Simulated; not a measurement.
A run. Input:

Input:
```yaml
crystal:
  lattice:
    - [-2.2137072715, 2.2137072715, 3.300367818]
    - [2.2137072715, -2.2137072715, 3.300367818]
    - [2.2137072715, 2.2137072715, -3.300367818]
  atoms:
    - { symbol: Si, position: [0.0, 0.0, 0.0] }
    - { symbol: C, position: [0.75, 0.25, 0.5] }
    - { symbol: O, position: [0.4127953616, 0.2728599977, 0.4221754939] }
    - { symbol: O, position: [0.8506845039, 0.9906198677, 0.5778245061] }
    - { symbol: O, position: [0.7271400023, 0.1493154962, 0.1399353639] }
    - { symbol: O, position: [0.0093801323, 0.5872046384, 0.8600646361] }
kpoints:
  mp_grid: { grid: [9, 9, 9] }
  band_path:
    path:
      - [[0.0, 0.0, 0.0], [0.0, 0.0, 0.5], [0.25, 0.25, 0.25], [0.0, 0.5, 0.0], [0.0, 0.0, 0.0], [0.5, 0.5, -0.5], [0.362474923, 0.637525077, -0.362474923]]  # Γ-X-P-N-Γ-M-S
      - [[-0.362474923, 0.362474923, 0.362474923], [0.0, 0.0, 0.0]]  # S_0-Γ
      - [[0.0, 0.0, 0.5], [-0.2249498461, 0.2249498461, 0.5]]  # X-R
      - [[0.5, 0.5, -0.2249498461], [0.5, 0.5, -0.5]]  # G-M
      - [VBM, CBM]
    npoints: 12
basis: { xc_grid: 2 }
hamiltonian:
  xc: pbe
  pseudopotentials: { paw: { folder: ./paw }, kind: paw }
scf:
  n_extra_bands: 12
  convergence: { dr2_threshold: 0.0000000001 }
  occupations: { method: fixed }
checkpoint: { write: static.run }
output:
  forces: true
  stress: true
  eigenvalues: true
  cutoff_correction: 700 eV
  dos:
    e_range: [-15.0, 12.0]
    de: 0.05
    nscf_kmesh: { grid: [13, 13, 13] }
    projected: { site_lists: { cell: [C, O, Si] } }
```

Output (shortened):

```
Pseudopotential: Si, paw, valence charge 4
Pseudopotential: C, paw, valence charge 4
Pseudopotential: O, paw, valence charge 6
Functional definition: PBE
Crystal: 6 atoms, lattice volume = 64.694 Å³
Basis set: ecut = 420 eV, 1267 PW (Γ), exchange–correlation on 64×64×64 points (8 copies of the dense FFT grid, shifted against one another)
Bands: 28, of which v1, the nominal top of the filled ones, is band 16 counted from 1 (15 counted from 0)
Symmetry: 4 space group operations
Space group: I-4 (ITA 82), of the structure as read, at distance tolerance 4.0e-5 Å
k-points: 105 of 729 (time reversal used)
SCF iter   1: F=—  HF=-3159.687190 eV  |F-HF|=—  |Δ(HF+E_count)|=         —  Δρ=1.33e-1  dr2=8.64e0  ethr=3.10e-3  ⟨swp⟩=4.9  Hψ=12540  notcnv=0  defer=1043
preconditioner: auto → none
SCF iter   2: F=—  HF=-3157.642510 eV  |F-HF|=—  |Δ(HF+E_count)|=    2.04e0  Δρ=6.50e-2  dr2=1.13e0  ethr=3.10e-3  ⟨swp⟩=3.0  Hψ=6258  notcnv=0  defer=1031
SCF iter   3: F=—  HF=-3157.383279 eV  |F-HF|=—  |Δ(HF+E_count)|=   2.59e-1  Δρ=2.30e-2  dr2=1.23e-1  ethr=3.10e-3  ⟨swp⟩=3.0  Hψ=5606  notcnv=0  defer=934
SCF iter   4: F=—  HF=-3157.406374 eV  |F-HF|=—  |Δ(HF+E_count)|=   2.31e-2  Δρ=3.39e-3  dr2=5.10e-3  ethr=3.85e-4  ⟨swp⟩=2.9  Hψ=3531  notcnv=0  defer=1048
SCF iter   5: F=—  HF=-3157.406625 eV  |F-HF|=—  |Δ(HF+E_count)|=   2.50e-4  Δρ=7.09e-4  dr2=2.79e-4  ethr=1.59e-5  ⟨swp⟩=2.9  Hψ=3861  notcnv=0  defer=1049
SCF iter   6: F=—  HF=-3157.406630 eV  |F-HF|=—  |Δ(HF+E_count)|=   5.11e-6  Δρ=1.80e-4  dr2=7.67e-6  ethr=8.72e-7  ⟨swp⟩=2.0  Hψ=3652  notcnv=0  defer=1049
SCF iter   7: F=—  HF=-3157.406635 eV  |F-HF|=—  |Δ(HF+E_count)|=   5.80e-6  Δρ=2.99e-5  dr2=2.46e-7  ethr=2.40e-8  ⟨swp⟩=2.1  Hψ=3829  notcnv=0  defer=711
SCF iter   8: F=—  HF=-3157.406635 eV  |F-HF|=—  |Δ(HF+E_count)|=   7.09e-8  Δρ=4.51e-6  dr2=5.00e-9  ethr=7.70e-10  ⟨swp⟩=2.0  Hψ=4169  notcnv=0  defer=697
SCF iter   9: F=-3157.406635 eV  HF=-3157.406635 eV  |F-HF|=5.82e-11  |Δ(HF+E_count)|=   4.40e-9  Δρ=5.78e-7  dr2=8.18e-11  ethr=1.00e-12  ⟨swp⟩=11.6  Hψ=22097  notcnv=0
SCF 1 converged in 9 iterations: F = -3157.406635 eV  dr2 = 8.18e-11
NSCF: frozen V_eff on 36 k-points
NSCF: frozen V_eff on 36 k-points
NSCF: frozen V_eff on 36 k-points
NSCF: frozen V_eff on 6 k-points
NSCF: frozen V_eff on 6 k-points
NSCF: frozen V_eff on 6 k-points
NSCF: frozen V_eff on 6 k-points
NSCF: frozen V_eff on 3 k-points
NSCF: frozen V_eff on 125 k-points
NSCF: frozen V_eff on 301 k-points
SCF converged after 9 iterations
Free energy (F): -3157.406635 eV
Harris-Foulkes:  -3157.406635 eV  (|F-HF|=5.82e-11)
Internal energy: -3157.406635 eV  (E = F + TS)
E sigma→0 (E₀):  -3157.406635 eV
Estimated correction to a cutoff of 700 eV: -0.019540 eV
Fermi energy:    2.721637 eV
--- Per-component energies (eV) ---
  E_band       = -152.594701
  E_kinetic    = 813.047980
  E_local      = -2073.180603  (includes V_loc(G=0)·N_el)
  E_nonlocal   = 254.096167
  E_hartree    = 754.868271
  E_xc         = -388.987051
  E_vxc        = -470.178364  (∫ρ·V_xc dr)
  E_paw        = -1265.074056  (= ΣΔE_a)
  E_vpaw       = -186.119789  (= ΣTr[D̂ρ^β])
  E_aug_tail   = 0.003214  (compensation charges beyond the density's cutoff)
  E_ewald      = -1252.180558
  E_smearing   =  0.000000  (= −TS)
  E_closure    =  0.000000  (closes the sum)
  Σ components = -3157.406635   (vs F -3157.406635, Δ=0.00e0)
  [band-id]    e_kinetic+e_local+e_nonlocal+2·e_hartree+e_vxc+e_vpaw+e_augmentation_tail = -152.594853   (vs E_band -152.594701, Δ=-1.53e-4)
--- Forces (eV/Å), atoms counted from 1 ---
  atom   1  Si     0.00000000     0.00000000     0.00000000
  atom   2  C      0.00000000     0.00000000     0.00000000
  atom   3  O     -0.00360234    -0.00098193    -0.00193093
  atom   4  O      0.00360234     0.00098193    -0.00193093
  atom   5  O     -0.00098193     0.00360234     0.00193093
  atom   6  O      0.00098193    -0.00360234     0.00193093
  max |Σ_I F_I| component: 1.04e-16 eV/Å
--- Stress (GPa, compression-positive) ---
        0.013684      -0.000017       0.000000
        0.000017       0.013684       0.000000
        0.000000       0.000000      -0.001024
  P = ⅓ Tr σ = 0.0088 GPa (0.088 kbar)
--- Band table (eV; the first three rows and the last of 105) ---
  k-point 0: bands = ["-19.1078", "-15.1779", "-15.1779", "-14.9199", "-8.7100", "-4.7614", "-4.7614", "-4.0678", "-0.4987", "0.6020", "1.0102", "1.5953", "1.5953", "1.7843", "2.4459", "2.4459", "9.6243", "11.1195", "12.9103", "12.9103", "14.2554", "15.6461", …
  k-point 1: bands = ["-19.0574", "-15.2885", "-15.1866", "-14.9420", "-8.5503", "-4.8805", "-4.6721", "-4.0025", "-0.5332", "0.6507", "1.0358", "1.4211", "1.5699", "1.7048", "2.4513", "2.4705", "9.9382", "11.2310", "12.6682", "12.9418", "14.2845", "15.3839", …
  k-point 2: bands = ["-18.9195", "-15.5646", "-15.2057", "-15.0048", "-8.1194", "-5.1760", "-4.4313", "-3.8763", "-0.6091", "0.6845", "0.8079", "1.1532", "1.5171", "1.7417", "2.4796", "2.5264", "10.6640", "11.4265", "12.2413", "13.1787", "14.2135", …
  k-point 104: bands = ["-18.5571", "-16.1057", "-15.2837", "-15.2704", "-6.4501", "-5.5101", "-4.0340", "-3.9661", "-0.3413", "-0.2769", "0.2853", "0.6924", "0.9084", "1.5584", "2.7068", "2.7100", "11.8525", "11.9944", "12.2377", "12.3859", "13.7140", …
```

Cost: about 100 core-seconds (a rough figure) on shared cores.

The start of the workflow was typed in or built on a structure type; neither database checked (COD, Materials Project) lists it. Whether it is the stable phase at ambient conditions was not checked. Symmetry was held in the PBE relaxation; whether a distortion lowers the energy is not shown. The volume moved by 18 % from the start of the relaxation.

Potentials: the earlier of the program's two PAW sets.

The program is a plane-wave DFT code.
